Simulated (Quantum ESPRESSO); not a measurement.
## Ti4O6NF (one run as intended and one with a planted mistake)

Computed values, not a measurement. The program is pw.x of Quantum ESPRESSO 7.5 (plane-wave density functional theory). The cell is made up: 12 atoms on a fluorite lattice, with randomly drawn elements, strain and displacements, not relaxed. PseudoDojo standard norm-conserving files (v0.5 for PBE, v0.4.1 for LDA and PBEsol) set the functional; there is no spin polarisation, spin-orbit coupling or dispersion term, and the masses in the input are unused placeholders.

Intended input:

```
&control calculation='scf', pseudo_dir='./dojo.nc.sr.pbe.v0_5.standard.upf', outdir='./o', disk_io='low', tprnfor=.true., tstress=.true. /
&system ibrav=0, nat=12, ntyp=4, nbnd=54, ecutwfc=84.00895049, nosym=.true., tot_charge=0,
 occupations='smearing', smearing='fd', degauss=0.0018374661
/
&electrons conv_thr=7.350e-09, electron_maxstep=60, /
ATOMIC_SPECIES
F 1.0 F.upf
N 1.0 N.upf
O 1.0 O.upf
Ti 1.0 Ti.upf
CELL_PARAMETERS angstrom
4.8229 0.0093 -0.0133
0.0093 4.8098 0.036
-0.0133 0.036 4.6917
ATOMIC_POSITIONS angstrom
Ti 0.0305 0.0282 -0.028
Ti 0.018 2.3516 2.2584
Ti 2.4126 0.0622 2.4005
Ti 2.4681 2.3587 0.0325
O 1.1959 1.1839 1.1514
N 1.2107 1.263 3.4965
F 1.2072 3.5485 1.2802
O 1.1905 3.6561 3.527
O 3.7202 1.1669 1.1311
O 3.6741 1.1692 3.5298
O 3.5852 3.697 1.2
O 3.6037 3.6677 3.5701
K_POINTS automatic
5 5 5 1 1 1
```

The log is shortened where brackets say so; the opening notice, blank lines, dates and the lines on written files are dropped, and the path of the files is cut. It prints rydbergs, bohrs and kilobars, and counts compression as positive stress. Where no state is partly filled, the Fermi energy that it prints is only some level between the filled and the empty states on the mesh, and need not lie in the true gap.

Log of the intended run:

```
     Program PWSCF v.7.5
     Parallel version (MPI & OpenMP), running on       4 processor cores
     Number of MPI processes:                 4
     Threads/MPI process:                     1
     [start-up lines left out]
     bravais-lattice index     =            0
     lattice parameter (alat)  =       9.1140  a.u.
     unit-cell volume          =     734.3991 (a.u.)^3
     number of atoms/cell      =           12
     number of atomic types    =            4
     number of electrons       =        96.00
     number of Kohn-Sham states=           54
     kinetic-energy cutoff     =      84.0090  Ry
     charge density cutoff     =     336.0358  Ry
     scf convergence threshold =      7.3E-09
     mixing beta               =       0.7000
     number of iterations used =            8  plain     mixing
     Exchange-correlation= PBE
                           (   1   4   3   4   0   0   0)
     [axes and pseudopotential details left out]
   Cartesian axes
     site n.     atom                  positions (alat units)
         1        Ti     tau(   1) = (   0.0063240   0.0058471  -0.0058056  )
         2        Ti     tau(   2) = (   0.0037322   0.4875877   0.4682633  )
         3        Ti     tau(   3) = (   0.5002356   0.0128967   0.4977268  )
         4        Ti     tau(   4) = (   0.5117431   0.4890598   0.0067386  )
         5        O      tau(   5) = (   0.2479614   0.2454733   0.2387347  )
         6        N      tau(   6) = (   0.2510301   0.2618742   0.7249746  )
         7        F      tau(   7) = (   0.2503044   0.7357565   0.2654405  )
         8        O      tau(   8) = (   0.2468418   0.7580666   0.7312986  )
         9        O      tau(   9) = (   0.7713573   0.2419485   0.2345256  )
        10        O      tau(  10) = (   0.7617988   0.2424254   0.7318792  )
        11        O      tau(  11) = (   0.7433660   0.7665469   0.2488115  )
        12        O      tau(  12) = (   0.7472018   0.7604718   0.7402351  )
     number of k points=    63  Fermi-Dirac smearing, width (Ry)=  0.0018
                       cart. coord. in units 2pi/alat
        k(    1) = (   0.1000912   0.0993136   0.1023187), wk =   0.0320000
        k(    2) = (   0.1006612   0.0977736   0.3079262), wk =   0.0320000
     [further k points left out]
     Dense  grid:    76427 G-vectors     FFT dimensions: (  54,  54,  54)
     Estimated max dynamical RAM per process >     246.30 MB
     Estimated total dynamical RAM >     929.21 MB
     Initial potential from superposition of free atoms
     starting charge      95.9936, renormalised to      96.0000
     Starting wfcs are   72 randomized atomic wfcs
     total cpu time spent up to now is        7.8 secs
     per-process dynamical memory:   197.3 Mb
     Self-consistent Calculation
     iteration #  1     ecut=    84.01 Ry     beta= 0.70
     Davidson diagonalization with overlap
     ethr =  1.00E-02,  avg # of iterations =  2.0
     total cpu time spent up to now is       20.6 secs
     total energy              =    -740.92971329 Ry
     estimated scf accuracy    <       6.22538814 Ry
     iteration #  2     ecut=    84.01 Ry     beta= 0.70
     Davidson diagonalization with overlap
     ethr =  6.48E-03,  avg # of iterations =  8.1
     total cpu time spent up to now is       46.0 secs
     total energy              =    -733.36765156 Ry
     estimated scf accuracy    <      80.58923415 Ry
     [iterations 3 to 20 left out]
     iteration # 21     ecut=    84.01 Ry     beta= 0.70
     Davidson diagonalization with overlap
     ethr =  2.39E-11,  avg # of iterations =  5.8
     total cpu time spent up to now is      349.2 secs
     total energy              =    -744.37991005 Ry
     estimated scf accuracy    <       0.00000001 Ry
     iteration # 22     ecut=    84.01 Ry     beta= 0.70
     Davidson diagonalization with overlap
     ethr =  1.25E-11,  avg # of iterations =  2.6
     total cpu time spent up to now is      361.7 secs
     End of self-consistent calculation
     [lines on levels left out]
     the Fermi energy is    13.4915 ev
!    total energy              =    -744.37991005 Ry
     estimated scf accuracy    <          4.1E-09 Ry
     smearing contrib. (-TS)   =      -0.00000000 Ry
     internal energy E=F+TS    =    -744.37991005 Ry
     The total energy is F=E-TS. E is the sum of the following terms:
     one-electron contribution =    -175.90948497 Ry
     hartree contribution      =     145.21249973 Ry
     xc contribution           =    -137.61752759 Ry
     ewald contribution        =    -576.06539722 Ry
     convergence has been achieved in  22 iterations
     Forces acting on atoms (cartesian axes, Ry/au):
     atom    1 type  4   force =    -0.01639198    0.02212767   -0.10284858
     atom    2 type  4   force =    -0.03662128   -0.06103904    0.11574825
     atom    3 type  4   force =     0.02140007    0.02660547    0.10304212
     atom    4 type  4   force =     0.03217826   -0.03492487   -0.10708988
     atom    5 type  3   force =     0.04279551   -0.00714482    0.00033332
     atom    6 type  2   force =     0.02581874    0.01763887    0.00231566
     atom    7 type  1   force =     0.01233761    0.01832665   -0.05047116
     atom    8 type  3   force =     0.00785997    0.00753611    0.03558513
     atom    9 type  3   force =    -0.05136140    0.06681087    0.02979526
     atom   10 type  3   force =    -0.03752900    0.04259409   -0.02575975
     atom   11 type  3   force =     0.00438809   -0.05275922    0.00571284
     atom   12 type  3   force =    -0.00487458   -0.04577177   -0.00636320
     Total force =     0.281894     Total SCF correction =     0.000208
     Computing stress (Cartesian axis) and pressure
          total   stress  (Ry/bohr**3)                   (kbar)     P=      146.67
   0.00063470   0.00007563  -0.00007330           93.37       11.13      -10.78
   0.00007563   0.00075743   0.00001356           11.13      111.42        1.99
  -0.00007330   0.00001356   0.00159905          -10.78        1.99      235.23
     init_run     :      7.36s CPU      7.66s WALL (       1 calls)
     electrons    :    352.58s CPU    353.93s WALL (       1 calls)
     forces       :      2.27s CPU      2.28s WALL (       1 calls)
     stress       :      7.86s CPU      7.88s WALL (       1 calls)
     [timing details left out]
     PWSCF        :   6m10.29s CPU   6m12.03s WALL
     JOB DONE.
```

A second run has one planted mistake: the files are those of another functional. The input lines that differ, file-writing options aside:

```
- &control calculation='scf', pseudo_dir='./dojo.nc.sr.pbe.v0_5.standard.upf', outdir='./o', disk_io='low', tprnfor=.true., tstress=.true. /
+ &control calculation='scf', pseudo_dir='./dojo.nc.sr.pbesol.v0_4_1.standard.upf', outdir='./o', disk_io='low', tprnfor=.true., tstress=.true. /
```

Its log:

```
     Program PWSCF v.7.5
     Parallel version (MPI & OpenMP), running on       4 processor cores
     Number of MPI processes:                 4
     Threads/MPI process:                     1
     [start-up lines left out]
     bravais-lattice index     =            0
     lattice parameter (alat)  =       9.1140  a.u.
     unit-cell volume          =     734.3991 (a.u.)^3
     number of atoms/cell      =           12
     number of atomic types    =            4
     number of electrons       =        96.00
     number of Kohn-Sham states=           54
     kinetic-energy cutoff     =      84.0090  Ry
     charge density cutoff     =     336.0358  Ry
     scf convergence threshold =      7.3E-09
     mixing beta               =       0.7000
     number of iterations used =            8  plain     mixing
     Exchange-correlation= PBESOL
                           (   1   4  10   8   0   0   0)
     [axes and pseudopotential details left out]
   Cartesian axes
     site n.     atom                  positions (alat units)
         1        Ti     tau(   1) = (   0.0063240   0.0058471  -0.0058056  )
         2        Ti     tau(   2) = (   0.0037322   0.4875877   0.4682633  )
         3        Ti     tau(   3) = (   0.5002356   0.0128967   0.4977268  )
         4        Ti     tau(   4) = (   0.5117431   0.4890598   0.0067386  )
         5        O      tau(   5) = (   0.2479614   0.2454733   0.2387347  )
         6        N      tau(   6) = (   0.2510301   0.2618742   0.7249746  )
         7        F      tau(   7) = (   0.2503044   0.7357565   0.2654405  )
         8        O      tau(   8) = (   0.2468418   0.7580666   0.7312986  )
         9        O      tau(   9) = (   0.7713573   0.2419485   0.2345256  )
        10        O      tau(  10) = (   0.7617988   0.2424254   0.7318792  )
        11        O      tau(  11) = (   0.7433660   0.7665469   0.2488115  )
        12        O      tau(  12) = (   0.7472018   0.7604718   0.7402351  )
     number of k points=    63  Fermi-Dirac smearing, width (Ry)=  0.0018
                       cart. coord. in units 2pi/alat
        k(    1) = (   0.1000912   0.0993136   0.1023187), wk =   0.0320000
        k(    2) = (   0.1006612   0.0977736   0.3079262), wk =   0.0320000
     [further k points left out]
     Dense  grid:    76427 G-vectors     FFT dimensions: (  54,  54,  54)
     Estimated max dynamical RAM per process >     246.30 MB
     Estimated total dynamical RAM >     929.21 MB
     Initial potential from superposition of free atoms
     starting charge      95.9940, renormalised to      96.0000
     Starting wfcs are   72 randomized atomic wfcs
     total cpu time spent up to now is        8.0 secs
     per-process dynamical memory:   197.3 Mb
     Self-consistent Calculation
     iteration #  1     ecut=    84.01 Ry     beta= 0.70
     Davidson diagonalization with overlap
     ethr =  1.00E-02,  avg # of iterations =  2.0
     total cpu time spent up to now is       20.2 secs
     total energy              =    -739.87792591 Ry
     estimated scf accuracy    <       5.85666986 Ry
     iteration #  2     ecut=    84.01 Ry     beta= 0.70
     Davidson diagonalization with overlap
     ethr =  6.10E-03,  avg # of iterations =  7.9
     total cpu time spent up to now is       46.1 secs
     total energy              =    -732.75896063 Ry
     estimated scf accuracy    <      75.87512346 Ry
     [iterations 3 to 20 left out]
     iteration # 21     ecut=    84.01 Ry     beta= 0.70
     Davidson diagonalization with overlap
     ethr =  1.21E-11,  avg # of iterations =  4.0
     total cpu time spent up to now is      356.2 secs
     total energy              =    -743.14804953 Ry
     estimated scf accuracy    <          7.4E-09 Ry
     iteration # 22     ecut=    84.01 Ry     beta= 0.70
     Davidson diagonalization with overlap
     ethr =  7.76E-12,  avg # of iterations =  4.0
     total cpu time spent up to now is      368.2 secs
     End of self-consistent calculation
     [lines on levels left out]
     the Fermi energy is    13.3418 ev
!    total energy              =    -743.14804952 Ry
     estimated scf accuracy    <          3.7E-09 Ry
     smearing contrib. (-TS)   =      -0.00000000 Ry
     internal energy E=F+TS    =    -743.14804952 Ry
     The total energy is F=E-TS. E is the sum of the following terms:
     one-electron contribution =    -175.50237987 Ry
     hartree contribution      =     144.23345130 Ry
     xc contribution           =    -135.81372374 Ry
     ewald contribution        =    -576.06539722 Ry
     convergence has been achieved in  22 iterations
     Forces acting on atoms (cartesian axes, Ry/au):
     atom    1 type  4   force =    -0.01796229    0.02390007   -0.10270133
     atom    2 type  4   force =    -0.03493512   -0.06175987    0.11268998
     atom    3 type  4   force =     0.02184373    0.02637042    0.10357893
     atom    4 type  4   force =     0.03279598   -0.03548325   -0.10607534
     atom    5 type  3   force =     0.04090695   -0.00648209    0.00053952
     atom    6 type  2   force =     0.02520957    0.01732689    0.00207414
     atom    7 type  1   force =     0.01141213    0.01674198   -0.04843481
     atom    8 type  3   force =     0.00810514    0.00829295    0.03440957
     atom    9 type  3   force =    -0.04941427    0.06595636    0.02874810
     atom   10 type  3   force =    -0.03676004    0.04024705   -0.02470426
     atom   11 type  3   force =     0.00441191   -0.05146931    0.00553862
     atom   12 type  3   force =    -0.00561367   -0.04364119   -0.00566313
     Total force =     0.277958     Total SCF correction =     0.000123
     Computing stress (Cartesian axis) and pressure
          total   stress  (Ry/bohr**3)                   (kbar)     P=       59.75
   0.00004650   0.00007187  -0.00007113            6.84       10.57      -10.46
   0.00007187   0.00016644   0.00001209           10.57       24.48        1.78
  -0.00007113   0.00001209   0.00100557          -10.46        1.78      147.92
     init_run     :      7.17s CPU      7.47s WALL (       1 calls)
     electrons    :    359.06s CPU    360.23s WALL (       1 calls)
     forces       :      2.17s CPU      2.19s WALL (       1 calls)
     stress       :      7.65s CPU      7.65s WALL (       1 calls)
     [timing details left out]
     PWSCF        :   6m16.65s CPU   6m18.22s WALL
     JOB DONE.
```

|  | intended run | run with the mistake |
| --- | --- | --- |
| free energy (eV) | -10127.805 | -10111.044 |
| smearing term -TS (eV) | 0.0000 | 0.0000 |
| pressure (GPa) | 14.67 | 5.97 |
| largest force component (eV/Å) | 2.976 | 2.897 |
| largest change of a force component (eV/Å) |  | 0.079 |
| iterations | 22 | 22 |

For scale, a rerun of the intended cell at 1437 eV and a 7 x 7 x 7 mesh moved values by no more than 0.002 eV in energy, 0.07 GPa in stress and 0.006 eV/Å in force. Files of another functional have another zero of energy, so the energy change says nothing on stability.